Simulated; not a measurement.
Data:

ScSi:
```cif
data_Sc2Si2
_chemical_formula_sum 'Sc2 Si2'
_space_group_name_H-M_alt 'P 1'
_space_group_IT_number 1
_cell_length_a 5.34303
_cell_length_b 5.34303
_cell_length_c 3.66591
_cell_angle_alpha 90.000
_cell_angle_beta 90.000
_cell_angle_gamma 136.074
loop_
_space_group_symop_operation_xyz
  'x, y, z'
loop_
_atom_site_label
_atom_site_type_symbol
_atom_site_fract_x
_atom_site_fract_y
_atom_site_fract_z
_atom_site_occupancy
Sc1 Sc 0.13915 0.86085 0.75000 1
Sc2 Sc 0.86085 0.13915 0.25000 1
Si1 Si 0.41860 0.58140 0.75000 1
Si2 Si 0.58140 0.41860 0.25000 1
```

This is the PBE-relaxed structure.

Q: All from PBE in a plane-wave PAW code, unless another level is named. Give the electronic character.

A: metallic (no gap).

Q: What about the density of states at the Fermi level?

A: 0.54 states/eV per atom (mean over ±0.08 eV).

Q: Predict the formation energy from the elements (no fitted shifts).

A: -0.84 eV/atom.

Space group Cmcm. The first step of the workflow began from a Materials Project structure, measured or hypothetical; the Crystallography Open Database copy checked does not list it. Its standing as an ambient phase is unchecked. The cell was relaxed with PBE under the symmetry of its start; of distortions, only those at the zone centre were tested. No spin polarisation was allowed. The references are the lowest solids computed at this level, not always the standard phases.

Potentials: the later of the program's two PAW sets.
